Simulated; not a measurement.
LiBeSb (P6_3mc), relaxed with r²SCAN (plane waves, PAW): a = b = 4.161 Å, c = 6.771 Å, α = β = 90.00°, γ = 120.00°.

```
Quantity                         Result
-------------------------------  ------
gap (eV)                           1.13
ΔH_f (eV/atom)                    -0.33
B₀ by P(V) fit (GPa)               58.0
electron conductivity mass (mₑ)    0.35
```

Q: The same phase is relaxed and computed with PBE in the same code. What are the cell and these values now?

A: a = b = 4.1656 Å, c = 6.7705 Å, α = β = 90.00°, γ = 120.00°.

gap (eV): 0.89
ΔH_f (eV/atom): -0.25
B₀ by P(V) fit (GPa): 56.0
electron conductivity mass (mₑ): 0.37

Standing as an ambient phase not checked: LiBeSb, P6_3mc (Li on 2a, Be on 2b, Sb on 2b). All cells were relaxed under the symmetry of their starts (and spin orders); stability against distortions was not tested throughout. Spin–orbit coupling is left out wherever it is not named.

Potentials: the later of the program's two PAW sets.

The program is a plane-wave DFT code.

Formation energies count from the lowest solids of the elements computed at the same level, not from gases.
